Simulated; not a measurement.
IrW:
Space group Pmma (No. 51); a = 4.4802 Å, b = 2.7845 Å, c = 4.8567 Å, α = 90.00°, β = 90.00°, γ = 90.00°

```tsv
atom	site	symmetry	x	y	z
Ir	2f	mm2	0.2500	0.5000	0.6767
W	2e	mm2	0.2500	0.0000	0.1725
```

This is the PBE-relaxed structure.

All from PBE in a plane-wave PAW code, unless another level is named. Estimate the formation energy from the elements (no fitted shifts).

-0.30 eV/atom.

Give the density of states at the Fermi level.

0.64 states/eV per atom (mean over ±0.08 eV).

The workflow started from an entry of the Crystallography Open Database (COD). Its standing as an ambient phase is unchecked. The PBE relaxation kept the symmetry of its start; its stability against distortions is not shown here. No spin polarisation was allowed. Axis ratios of metals converge slowly with the k-mesh, so a and c are less sure than the volume. The references are the lowest solids computed at this level, not always the standard phases. Spin–orbit coupling is left out wherever it is not named.

Potentials: the later of the program's two PAW sets.
